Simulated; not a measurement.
# Does relaxation matter for the field gradients of CdS with Cl replacing S?

Start: a supercell of CdS (zinc blende type, F-43m) built from an entry of the Crystallography Open Database (COD), with all atoms left at the host's positions.

Space group F-43m (No. 216); a = 17.4990 Å.

```csv
site,Wyckoff,site symmetry,x,y,z
Cd1,16e,.3m,0.4167,0.0833,0.4167
Cd3,24g,2.mm,0.7500,0.0833,0.7500
Cd5,48h,..m,0.7500,0.9167,0.5833
Cd14,4d,-43m,0.7500,0.7500,0.7500
Cd18,16e,.3m,0.0833,0.5833,0.9167
Cl,4a,-43m,0.5000,0.0000,0.5000
S29,48h,..m,0.6667,0.0000,0.6667
S32,16e,.3m,0.8333,0.8333,0.6667
S36,16e,.3m,0.1667,0.6667,0.8333
S42,24f,2.mm,0.0000,0.6667,0.0000
```

One atom of each set is listed; the run and its k-mesh use a cell of 54 atoms with edges of 12.37, 12.37, 12.37 Å.

Level of theory: DFT, PBE, plane waves and PAW, scalar-relativistic, 420 eV cutoff, Γ-centred 2×2×2 k-points, Fermi–Dirac smearing 0.01 eV, cell charge +1.

The largest force at the start is 1.3 eV/Å. Relaxing the ions at fixed cell moves them by 0.217 Å at most (atom 4, Cd) and 0.062 Å rms.

```tsv
site	moved (Å)	first shell before	first shell after	V_zz before (10²¹ V/m²)	η before
Cd1	0.217	1 Cl at 2.53 Å, 3 S at 2.53 Å	3 S at 2.48 Å, 1 Cl at 2.74 Å	9.89	0.00
Cd3	0.005	4 S at 2.53 Å	4 S at 2.52–2.54 Å	-0.92	0.24
Cd5	0.027	4 S at 2.53 Å	4 S at 2.51–2.53 Å	0.56	0.93
Cd18	0.002	4 S at 2.53 Å	4 S at 2.52–2.53 Å	0.096	0.00
Cl	0.000	4 Cd at 2.53 Å	4 Cd at 2.74 Å	0.00	–
S29	0.025	4 Cd at 2.53 Å	4 Cd at 2.48–2.54 Å	1.98	0.10
S32	0.005	4 Cd at 2.53 Å	4 Cd at 2.52 Å	-0.37	0.00
S36	0.001	4 Cd at 2.53 Å	4 Cd at 2.52–2.53 Å	-0.43	0.00
S42	0.006	4 Cd at 2.53 Å	4 Cd at 2.51–2.52 Å	-0.19	0.19
```

Problem. What are V_zz and η after the relaxation?

Solution. 

| site | V_zz after | η after | change of V_zz |
| --- | --- | --- | --- |
| Cd1 | 15.61 | 0.00 | +5.72 |
| Cd3 | 0.86 | 0.66 | – |
| Cd5 | 1.10 | 1.00 | +0.54 |
| Cd18 | 0.14 | 0.00 | +0.04 |
| Cl | 0.00 | – | 0.00 |
| S29 | 1.30 | 0.16 | -0.68 |
| S32 | -0.062 | 0.00 | +0.30 |
| S36 | -0.29 | 0.00 | +0.14 |
| S42 | 0.26 | 0.18 | – |

The largest change of V_zz along a kept axis is on Cd1, from 9.89 to 15.61. In per cent, |V_zz| changes by +58 to +97 on Cd, -34 on S (all sites that start above 0.5, bar those whose gradient vanishes or changes sign or whose main axis turns by over 40°). On Cd3, S42 the largest principal value lies along another axis in the second run, so the two V_zz can't be compared directly. Other sites without a gradient aren't listed.

The defect repeats with the cell of 54 atoms, so it feels its images: sites between two images don't show the values beside a lone defect, and zeros or small values of η there can come from the images' arrangement. A uniform background compensates the cell's charge. Without spin–orbit coupling (the program notes it for Cd) the gradients can shift by some per cent, and by up to a factor of two, as the program warns.
Before: The neighbours have not yet relaxed around the defect (largest force 1.3 eV/Å), so a real crystal will differ.
After: The relaxation keeps the site symmetry -43m of the start, so the impurity can't leave its site; a start off the site could end lower.

Run times: of two timed runs behind this (inputs of 54 atoms), the shorter took 72 s of wall time and the longer 3 min, on 4 threads of Arm Neoverse V2. Launch command: `dft run input.yaml --threads 4 --pin off --max-ram 8192MiB --backend cpu --events-out ev --progress --plain --runs-dir out`. The machines were shared with other jobs. The program was a development build.
